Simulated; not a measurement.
Here is the system:

SiO2:
```xyz
12
Lattice="5.0284 0.0000 0.0000 0.0000 5.0284 0.0000 0.0000 0.0000 7.0105" Properties=species:S:1:pos:R:3 pbc="T T T"
Si     1.0156     1.0156     0.0000
Si     1.4986     3.5298     5.2579
Si     4.0128     4.0128     3.5053
Si     3.5298     1.4986     1.7526
O      3.0264     3.7190     4.7552
O      3.8236     0.5121     3.0026
O      2.0021     1.3094     1.2500
O      1.2048     4.5163     6.5078
O      0.5121     3.8236     4.0079
O      1.3094     2.0021     5.7605
O      4.5163     1.2048     0.5027
O      3.7190     3.0264     2.2553
```

This is the PBEsol-relaxed structure.

**Question.** All from PBEsol in a plane-wave PAW code, unless another level is named. Estimate the Born charges (a third of the trace).

**Answer.** Si +3.34, O -1.67 e.

**Question.** Next, the electronic dielectric constant ε∞ (DFPT)?

**Answer.** 2.28 (xx = yy), 2.27 (zz).

Space group P4_32_12. The first step of the workflow began from a Materials Project structure, measured or hypothetical; the Crystallography Open Database files this formula in space group No. 96, but the cells were not matched. It is not the phase usual at ambient conditions (space group No. 92, 152, 154). The PBEsol relaxation kept the symmetry of its start; its stability against distortions is not shown here.

Potentials: the earlier of the program's two PAW sets. The files were generated under PBE; for other functionals the program regenerates the frozen cores, and for LDA and PBEsol the local potential too.
